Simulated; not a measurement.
Values for one crystal, relaxed and computed with r²SCAN in a plane-wave PAW code; other levels are named.

| Item | Value |
|---|---|
| Volume per atom | 16.44 Å³ |
| Electronic character | metallic (no gap) |
| Pressure derivative B′ | 5.1 |
| Density of states at the Fermi level | 0.34 states/eV per atom (mean over ±0.08 eV) |
| Formation energy from the elements (no fitted shifts) | -0.35 eV/atom |
| Bulk modulus (Birch–Murnaghan fit) | 121 GPa |

**Question.** Which compound is it?
A. MnAu, P4/mmm (Mn on 1c, Au on 1b)
B. TaNi3, I4/mmm (Ni on 4d, Ta on 2a, Ni on 2b)
C. BaAu2, P6/mmm (Ba on 1a, Au on 2d)
D. Be5Au, F-43m (Be on 16e, Be on 4c, Au on 4a)

**Answer.** A, MnAu, P4/mmm (Mn on 1c, Au on 1b)

Its axis ratio c/a = 0.92 departs by over 6 % from that of the usual cell of this phase: another minimum, or an error of the functional. The cell keeps a stress of up to 0.2 GPa. The r²SCAN relaxation kept the symmetry of its start, as lowered by the spin order; whether a distortion lowers the energy is not shown. Spin order of the final state: antiferromagnetic, chosen from 4 collinear starts compared on coarse meshes (ties went to the first, and starts can fall back to one state), not a proven ground state. Other orbital occupations within this spin state were not tried. The references are the lowest solids computed at this level, not always the standard phases. The manganese reference at this level is an antiferromagnetic Cmcm phase, not α-Mn (plain r²SCAN puts it about 0.13 eV/atom below the α-Mn state found). Spin–orbit coupling is left out wherever it is not named.

Potentials: the later of the program's two PAW sets.
